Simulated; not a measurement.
A distorted cell of ZrRuAs (space group P-62m):

```
ZrRuAs
1.0
    6.50916     0.00000     0.00000
   -3.25458     5.63710     0.00000
    0.00000     0.00000     3.86488
Zr As Ru
3 3 3
Direct
  0.41759   0.41759   0.49314
  0.00000   0.58241   0.48272
  0.58241   0.00000   0.52415
  0.00000   0.00000   0.50000
  0.66667   0.33333   0.00000
  0.33333   0.66667   0.00000
  0.00000   0.24334   0.00014
  0.24334   0.00000   0.99980
  0.75666   0.75666   0.00006
```

These are LDA (plane waves to 420 eV, PAW, scalar-relativistic) values and carry that method's errors. k mesh 8×8×12 (Γ-centred), Fermi-Dirac smearing 0.05 eV. Stress and pressure are positive under compression. With partly filled bands, energies and forces of such displacements shift with the k mesh and the smearing. This structure of ZrRuAs comes from the Materials Project and wasn't matched to a measured cell, so whether it has been observed is unchecked. ZrRuAs is run without spin polarisation. ZrRuAs was relaxed with its symmetry unable to fall.

Question: Predict the force on every atom, in eV/Å.

Answer: 
| atom | Fx | Fy | Fz |
|---|---|---|---|
| Zr1 | 0.001 | -0.007 | 0.262 |
| Zr2 | -0.003 | 0.021 | 0.663 |
| Zr3 | 0.035 | 0.004 | -0.931 |
| As4 | -0.004 | -0.002 | 0.001 |
| As5 | -0.028 | 0.032 | 0.000 |
| As6 | 0.010 | -0.041 | 0.001 |
| Ru7 | -0.006 | -0.002 | -0.005 |
| Ru8 | 0.000 | -0.003 | 0.011 |
| Ru9 | -0.004 | 0.000 | -0.001 |

Question: Give the stress tensor in GPa and the pressure.

Answer: 
```
    0.2      0.0     -0.6
    0.0      0.4      0.1
   -0.6      0.1      0.3
```
The pressure, a third of the trace, is 0.3 GPa.

(A displaced cell: forces are minus the slopes of the energy, force constants its curvatures, and phonons follow from these.)
